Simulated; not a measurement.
Bi₂Te₃:
Space group R-3m, hexagonal axes (No. 166); a = b = 4.3870 Å, c = 30.2810 Å, α = β = 90.00°, γ = 120.00°

```tsv
atom	site	symmetry	x	y	z
Bi	6c	3m	0.0000	0.0000	0.4002
Te	6c	3m	0.0000	0.0000	0.2093
Te	3a	-3m	0.0000	0.0000	0.0000
```
(The calculation used a cell of 5 atoms; values per cell refer to that cell.)

Relaxed at zero pressure with PBE+D3(BJ) in a plane-wave PAW code.

The volume is raised by 3 % and shape and atoms relax at that volume. What pressure results, and how do the axes share the change?

-1.0 GPa; a 0.7 %, b 0.7 %, c 1.6 %; the energy rises by 3 meV/atom.

The gap sampled on the k-mesh is 0.26 eV before. And after?

0.31 eV.

Give the new structure.


Space group R-3m, hexagonal axes (No. 166); a = b = 4.418 Å, c = 30.755 Å, α = β = 90.00°, γ = 120.00°

```tsv
atom	site	symmetry	x	y	z
Bi	6c	3m	0.0000	0.0000	0.3995
Te	6c	3m	0.0000	0.0000	0.2110
Te	3a	-3m	0.0000	0.0000	0.0000
```

The phase is kept; no other phase was compared at this pressure.

The PBE+D3(BJ) relaxation kept the symmetry of its start; of distortions, only those at the zone centre were tested. Spin–orbit coupling is left out wherever it is not named.

Potentials: the later of the program's two PAW sets.
